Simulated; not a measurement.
The cell whose phonons are given is a generated cell of WC: the first start was made by placing the elements on the sites of a structure type, and the end was not matched to a known phase here, so it may be hypothetical. Known forms of WC include space group No. 187.

Phonons of a relaxed structure of WC by density-functional perturbation theory (low response-accuracy setting, no LO–TO term) at Γ and zone-boundary points with q components 0 or ½ of the primitive reciprocal vectors. All values below come from r2SCAN (plane waves to 500 eV, PAW, scalar-relativistic). Γ-centred k-mesh 14×14×8, Fermi–Dirac smearing 0.05 eV. The values are rounded to 5 cm⁻¹; in metals and narrow-gap cells they move by 10 % and more with mesh and smearing.

```
CELL_PARAMETERS angstrom
      2.90916     0.00000     0.00000
     -1.45458     2.51941     0.00000
      0.00000     0.00000     5.72847
ATOMIC_POSITIONS crystal
  W  0.00000 0.00000 0.00000
  W  0.00000 0.00000 0.50000
  C  0.66667 0.33333 0.25000
  C  0.33333 0.66667 0.75000
```

Space group P6₃/mmc (No. 194), NiAs type.

Problem. Is this structure dynamically stable at those wavevectors?

Solution. No instability shows at these points (nothing beyond 15i cm⁻¹, the threshold used here). Other wavevectors were not sampled, so this does not prove stability.

Problem. Give the phonon wavenumbers.

Solution. 
```json
[
 {"q": "Γ", "wavenumbers (cm⁻¹; i marks imaginary)": "0 (×3), 165 (×2), 265, 415 (×2), 505, 555 (×2), 695"},
 {"q": "M (½, 0, 0)", "wavenumbers (cm⁻¹; i marks imaginary)": "140 (×2), 160, 170, 205, 235, 520, 540, 605, 620, 675, 710"},
 {"q": "A (0, 0, ½)", "wavenumbers (cm⁻¹; i marks imaginary)": "120 (×4), 190 (×2), 500 (×4), 615 (×2)"},
 {"q": "L (½, 0, ½)", "wavenumbers (cm⁻¹; i marks imaginary)": "155 (×2), 175 (×2), 200 (×2), 550 (×2), 615 (×2), 660 (×2)"}
]
```

No spin polarisation in the result.
